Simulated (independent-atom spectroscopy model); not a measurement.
Model calculation of the refractive index n = 1 − δ + i β from Henke atomic scattering factors, independent atoms; the tables cover 30 eV to 30 keV.

The intended calculation: EuIn₃, density 7.847 g/cm³, photon energy 4510.8 eV.

**Question.** This was typed. What does the program do?

```yaml
formula: EuIn3
density: -7.847   # g/cm3
photon_energy: 4510.8   # eV
```

**Answer.** It refuses the input: density must be positive. The density has a minus sign. The sound input gives δ = 6.151e-05 and β = 1.460e-05.
